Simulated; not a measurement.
In plane-wave PAW PBE, MoAs$_{2}$ in the monoclinic phase (C2/m; Mo on 4i, As on 4i, As on 4i) relaxes to a = 9.146 Å, b = 3.327 Å, c = 7.762 Å, β = 119.2°. Its formation energy from the elements is -0.25 eV/atom, with no fitted shifts.

Electronic character: metallic (no gap).

The first step of the workflow began from a Materials Project structure, measured or hypothetical; the Crystallography Open Database copy checked does not list it. COD files the formula under space group No. 5, so this cell is another polymorph or a model. Whether it is the stable phase at ambient conditions was not checked. The cell was relaxed with PBE under the symmetry of its start; its stability against distortions is not shown here. The run is not spin-polarised. The references are the lowest solids computed at this level, not always the standard phases. Scalar-relativistic: spin–orbit coupling is off unless named, which matters more the heavier the elements.

Potentials: the later of the program's two PAW sets.
